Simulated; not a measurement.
Values for one crystal, relaxed and computed with PBEsol in a plane-wave PAW code; other levels are named.

```yaml
volume_per_atom: 9.54 Å³
electronic_character: metallic (no gap)
Density of states at the Fermi level: 0.81 states/eV per atom (mean over ±0.08 eV)
Formation energy from the elements (no fitted shifts): 0.24 eV/atom
```

Problem. Which compound is it?
A. La2WN4, I4/mmm (La on 4e, W on 2a, N on 4e, N on 4c)
B. CoP, Pnma (Co on 4c, P on 4c)
C. CoO, NiAs type
D. CoIrN2, R-3m (Co on 3b, Ir on 3a, N on 6c)

Solution. D, CoIrN2, R-3m (Co on 3b, Ir on 3a, N on 6c)

The start of the workflow was typed in or built on a structure type; neither database checked (COD, Materials Project) lists it. Whether it is the stable phase at ambient conditions was not checked. Symmetry was held in the PBEsol relaxation; its stability against distortions is not shown here. Spin order of the final state: ferromagnetic, the only order run, not a proven ground state. Its formation energy is positive at this level, so the cell may be metastable or incomplete. No Hubbard U is applied. The references are the lowest solids computed at this level, not always the standard phases (solids in place of the gases). Spin–orbit coupling is left out wherever it is not named.

Potentials: the later of the program's two PAW sets.
